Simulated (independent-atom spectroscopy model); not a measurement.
Ion backscattering of Cs₂KTlF₆

Material: Cs₂KTlF₆, density 4.728 g/cm³ (from a DFT-relaxed cell). Calculated for a thin film: kinematic factor at the mean atomic weight, Rutherford cross section in the laboratory frame with L'Ecuyer screening, area = atoms × cross section. Energy loss, isotope splitting and nuclear resonances are left out, resolution is ideal, and atoms about as light as the ion give no peak.

Conditions: 2 MeV ⁴He ions, scattering angle 165°.

```tsv
energy (keV)	assignment	relative intensity	kinematic factor	cross section (b/sr)
862	F	6.9	0.4312	0.0994
1335	K	5.5	0.6677	0.473
1777	Cs	92.8	0.8883	4.01
1852	Tl	100.0	0.9259	8.64
```

Question: How do the shares of the listed intensity compare with the atomic fractions?

Answer: Tl: 48.7 % of the intensity, 10.0 % of the atoms; Cs: 45.2 % of the intensity, 20.0 % of the atoms; F: 3.4 % of the intensity, 60.0 % of the atoms; K: 2.7 % of the intensity, 10.0 % of the atoms. The Rutherford cross section grows roughly as Z².
